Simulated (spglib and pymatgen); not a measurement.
**ZrRh structure problem**

Given:

```cif
data_RhZr
_chemical_formula_sum 'Zr1 Rh1'
_space_group_name_H-M_alt 'P 1'
_space_group_IT_number 1
_cell_length_a 3.28272
_cell_length_b 3.28272
_cell_length_c 3.28272
_cell_angle_alpha 90.000
_cell_angle_beta 90.000
_cell_angle_gamma 90.000
loop_
_space_group_symop_operation_xyz
  'x, y, z'
loop_
_atom_site_label
_atom_site_type_symbol
_atom_site_fract_x
_atom_site_fract_y
_atom_site_fract_z
_atom_site_occupancy
Zr1 Zr 0.50000 0.50000 0.50000 1
Rh1 Rh 0.00000 0.00000 0.00000 1
```

**Question.** Reduce this cell to its standard setting and name the space group.

**Answer.** Cubic, point group m-3m, Pearson symbol cP2, CsCl type structure; the primitive cell holds 2 atoms. Sites, in one of the equivalent choices of origin:

Space group Pm-3m (No. 221); a = b = c = 3.283 Å, α = β = γ = 90.00°

```csv
atom,site,symmetry,x,y,z
Zr,1b,m-3m,0.5000,0.5000,0.5000
Rh,1a,m-3m,0.0000,0.0000,0.0000
```

The structure is the DFT-relaxed one (GGA, GGA+U or r2SCAN) of Materials Project entry mp-2808. By spglib and pymatgen, symprec 0.01 Å.
